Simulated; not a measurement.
Input:

Input:
```yaml
crystal:
  lattice:
    - [1.5505460738, 0.8952081931, 5.7262643561]
    - [-1.5505460738, 0.8952081931, 5.7262643561]
    - [0.0, -1.7904163862, 5.7262643561]
  atoms:
    - { symbol: Ta, position: [0.5, 0.5, 0.5] }
    - { symbol: Cu, position: [0.0, 0.0, 0.0] }
    - { symbol: N, position: [0.1053194238, 0.1053194238, 0.1053194238] }
    - { symbol: N, position: [0.8946805762, 0.8946805762, 0.8946805762] }
kpoints:
  mp_grid: { grid: [10, 10, 10] }
basis: { xc_grid: 2 }
hamiltonian:
  xc: lda
  pseudopotentials: { kind: paw }
scf:
  occupations: { method: gaussian, width: 0.01 }
relax:
  f_tol: 0.002
  max_steps: 60
  cell: { stress_tol: 0.03 }
output: { eigenvalues: true }
```

Output (shortened):

```
basis.fft_grid_basis auto: the FFT boxes are laid along the combinations [[1, 0, -1], [0, 1, -1], [0, 0, 1]] of the cell's own vectors, 3.101, 3.101 and 6.000 …
Pseudopotential: Ta, paw, valence charge 13
Pseudopotential: Cu, paw, valence charge 19
Pseudopotential: N, paw, valence charge 5
Functional definition: SPW92
Crystal: 4 atoms, lattice volume = 47.690 Å³
Basis set: ecut = 420 eV, 937 PW (Γ), FFT grids on a1−a3, a2−a3, a3, exchange–correlation on 48×48×90 points (8 copies of the dense FFT grid, shifted against one another)
Bands: 26, of which v1, the nominal top of the filled ones, is band 21 counted from 1 (20 counted from 0)
Symmetry: 12 space group operations
Space group: R-3m (ITA 166), of the structure as read, at distance tolerance 3.6e-5 Å
k-points: 116 of 1000
SCF iter   1: F=—  HF=-16988.578476 eV  |F-HF|=—  |Δ(HF+E_count)|=         —  Δρ=1.61e-2  dr2=1.01e-1  ethr=1.77e-3  ⟨swp⟩=6.0  Hψ=12501  notcnv=0
preconditioner: auto → none
SCF iter   2: F=—  HF=-16988.560167 eV  |F-HF|=—  |Δ(HF+E_count)|=   1.83e-2  Δρ=5.01e-3  dr2=1.22e-2  ethr=2.40e-4  ⟨swp⟩=2.1  Hψ=5377  notcnv=0  defer=116
SCF iter   3: F=—  HF=-16988.557271 eV  |F-HF|=—  |Δ(HF+E_count)|=   2.90e-3  Δρ=3.17e-3  dr2=2.77e-3  ethr=2.91e-5  ⟨swp⟩=2.0  Hψ=5483  notcnv=0  defer=116
SCF iter   4: F=—  HF=-16988.556679 eV  |F-HF|=—  |Δ(HF+E_count)|=   5.92e-4  Δρ=6.15e-4  dr2=7.33e-5  ethr=6.59e-6  ⟨swp⟩=2.0  Hψ=4450  notcnv=0  defer=116
SCF iter   5: F=—  HF=-16988.556675 eV  |F-HF|=—  |Δ(HF+E_count)|=   3.79e-6  Δρ=5.93e-5  dr2=9.45e-7  ethr=1.74e-7  ⟨swp⟩=2.6  Hψ=4368  notcnv=0  defer=116
SCF iter   6: F=-16988.556675 eV  HF=-16988.556675 eV  |F-HF|=3.33e-8  |Δ(HF+E_count)|=   4.26e-9  Δρ=1.25e-5  dr2=6.05e-8  ethr=2.38e-10  ⟨swp⟩=9.0  Hψ=13969  notcnv=0
SCF 1 converged in 6 iterations: F = -16988.556675 eV  dr2 = 6.05e-8
relax step   1: F+E_penalty+E_count = -16988.55667538 eV  Δ(F+E_penalty+E_count) = +0.000e0 eV  max|allowed force component| = 1.670e-3 eV/Å  Δτ_max = 0.0000 Å  P = -0.007 GPa  Ω = 47.690 Å³  (6 SCF iters, dr2 threshold 1.00e-7 eV, accepted)
Crystal: 4 atoms, lattice volume = 47.690 Å³
iter 1 solved again at ethr=1.00e-7 eV; its pass at ethr=3.10e-3 eV (dr2=4.20e-5 eV) is discarded
SCF iter   1: F=—  HF=-16988.556677 eV  |F-HF|=—  |Δ(HF+E_count)|=         —  Δρ=1.27e-5  dr2=6.31e-8  ethr=1.00e-7  ⟨swp⟩=3.4  Hψ=20541  notcnv=0
preconditioner: auto → none
SCF iter   2: F=—  HF=-16988.556675 eV  |F-HF|=—  |Δ(HF+E_count)|=   1.72e-6  Δρ=6.35e-6  dr2=8.52e-9  ethr=1.50e-10  ⟨swp⟩=2.7  Hψ=4813  notcnv=0
SCF iter   3: F=—  HF=-16988.556675 eV  |F-HF|=—  |Δ(HF+E_count)|=  8.33e-10  Δρ=3.54e-6  dr2=2.78e-9  ethr=2.03e-11  ⟨swp⟩=2.0  Hψ=5361  notcnv=0
SCF iter   4: F=—  HF=-16988.556675 eV  |F-HF|=—  |Δ(HF+E_count)|=  1.53e-10  Δρ=6.59e-7  dr2=6.61e-11  ethr=6.62e-12  ⟨swp⟩=2.0  Hψ=3900  notcnv=0
iter 5 did not close the SCF: its close was put off for the readings that it lacked (scf_convergence_deferred on its scf_iter line)
SCF iter   5: F=-16988.556675 eV  HF=-16988.556675 eV  |F-HF|=7.28e-12  |Δ(HF+E_count)|=  2.18e-11  Δρ=1.13e-7  dr2=2.96e-12  ethr=1.00e-12  ⟨swp⟩=1.0  Hψ=3016  notcnv=0
SCF iter   6: F=-16988.556675 eV  HF=-16988.556675 eV  |F-HF|=0.00e0  |Δ(HF+E_count)|=    0.00e0  Δρ=2.10e-8  dr2=1.25e-13  ethr=1.00e-12  ⟨swp⟩=4.0  Hψ=12135  notcnv=0
SCF 2 converged in 6 iterations: F = -16988.556675 eV  dr2 = 1.25e-13
relax step   2: F+E_penalty+E_count = -16988.55667540 eV  Δ(F+E_penalty+E_count) = -2.401e-8 eV  max|allowed force component| = 1.543e-3 eV/Å  Δτ_max = 0.0000 Å  P = -0.008 GPa  Ω = 47.690 Å³  stress off target by 1.23e-2 GPa  SCF on the basis re-selected at …
basis re-selected at this cell: Δ(F+E_penalty+E_count) = -2.401e-8 eV, ΔP = -0.001 GPa vs the last step
the relaxation is at rest under the 12 symmetry operations that the run kept from its start: a minimum is not shown …
SCF converged after 6 iterations
Free energy (F): -16988.556675 eV
Harris-Foulkes:  -16988.556675 eV  (|F-HF|=0.00e0)
Internal energy: -16988.556675 eV  (E = F + TS)
E sigma→0 (E₀):  -16988.556675 eV
Fermi energy:    13.491645 eV
--- Per-component energies (eV) ---
  E_band       = -558.483558
  E_kinetic    = 928.194748
  E_local      = -6003.848380  (includes V_loc(G=0)·N_el)
  E_nonlocal   = 510.362056
  E_hartree    = 2544.812327
  E_xc         = -424.119847
  E_vxc        = -470.596624  (∫ρ·V_xc dr)
  E_paw        = -9979.594240  (= ΣΔE_a)
  E_vpaw       = -612.220505  (= ΣTr[D̂ρ^β])
  E_aug_tail   = 0.000487  (compensation charges beyond the density's cutoff)
  E_ewald      = -4565.232477
  E_core_change = 0.868651  (= ΣΔE_core)
  E_smearing   =  0.000000  (= −TS)
  E_closure    = 0.000000  (closes the sum)
  Σ components = -16988.556675   (vs F -16988.556675, Δ=0.00e0)
  [band-id]    e_kinetic+e_local+e_nonlocal+2·e_hartree+e_vxc+e_vpaw+e_augmentation_tail = -558.483564   (vs E_band -558.483558, Δ=-6.40e-6)
--- Forces (eV/Å), atoms counted from 1 ---
  atom   1  Ta     0.00000000     0.00000000     0.00000000
  atom   2  Cu     0.00000000     0.00000000     0.00000000
  atom   3  N      0.00000000     0.00000000    -0.00154265
  atom   4  N      0.00000000     0.00000000     0.00154265
  max |Σ_I F_I| component: 1.85e-17 eV/Å
--- Stress (GPa, compression-positive) ---
       -0.012294       0.000000       0.000000
        0.000000      -0.012294       0.000000
        0.000000       0.000000       0.000477
  P = ⅓ Tr σ = -0.0080 GPa (-0.080 kbar)
--- Band table (eV; the first three rows and the last of 116) ---
  k-point 0: bands = ["-97.9475", "-56.0353", "-55.6428", "-55.6428", "-55.3593", "-21.9845", "-21.6464", "-21.6464", "-3.0666", "-0.1179", "5.2649", "7.6667", "7.6667", "9.5314", "10.7031", "11.1847", "11.1847", "11.3615", "11.3615", "12.2235", "12.2235", …
  k-point 1: bands = ["-97.9475", "-56.0353", "-55.6434", "-55.6430", "-55.3554", "-21.9718", "-21.7183", "-21.6615", "-2.8621", "-0.2341", "5.4601", "7.4964", "7.8053", "9.5420", "10.8110", "11.1247", "11.2046", "11.3180", "11.5142", "11.6385", "11.9099", …
  k-point 2: bands = ["-97.9474", "-56.0351", "-55.6452", "-55.6434", "-55.3451", "-21.9401", "-21.9006", "-21.7011", "-2.3205", "-0.5208", "5.9943", "7.2743", "8.1462", "9.2394", "10.4171", "10.8244", "10.9023", "11.2795", "11.3701", "11.8001", "12.0485", …
  k-point 115: bands = ["-97.9475", "-56.0354", "-55.6428", "-55.6428", "-55.3592", "-21.9851", "-21.6464", "-21.6464", "-2.8415", "-0.6499", "6.7068", "7.8310", "7.8310", "8.5928", "9.6059", "10.3816", "10.3816", "11.1970", "11.1970", "13.3328", "13.3328", …
--- Relaxed structure (1 steps of the walk, 1 accepted, 1 SCFs on fresh bases) ---
  F+E_penalty+E_count = -16988.55667540 eV   max|allowed force component| = 1.543e-3 eV/Å   (the final SCF, on the basis selected at the relaxed cell)
  cell:  # Å, volume = 47.6904 Å³
    - [1.5505460738005652, 0.8952081930996735, 5.7262643561]
    - [-1.5505460738005652, 0.8952081930996735, 5.7262643561]
    - [0.0, -1.7904163861993476, 5.7262643561]
  atoms:
    - { symbol: Ta, position: [0.49999999999999994, 0.49999999999999994, 0.5] }
    - { symbol: Cu, position: [0.0, 0.0, 0.0] }
    - { symbol: N, position: [0.10531942379999999, 0.10531942379999999, 0.1053194238] }
    - { symbol: N, position: [0.8946805761999999, 0.8946805761999999, 0.8946805761999999] }
```

Cost: roughly 17 core-seconds on shared cores.

The first step of the workflow began from a Materials Project structure, measured or hypothetical; the Crystallography Open Database files this formula in space group No. 166, but the cells were not matched. Whether it is the stable phase at ambient conditions was not checked. The LDA relaxation kept the symmetry of its start; its stability against distortions is not shown here. The run is not spin-polarised. Scalar-relativistic: spin–orbit coupling is off unless named, which matters more the heavier the elements.

Potentials: the later of the program's two PAW sets.

The program is a plane-wave DFT code.
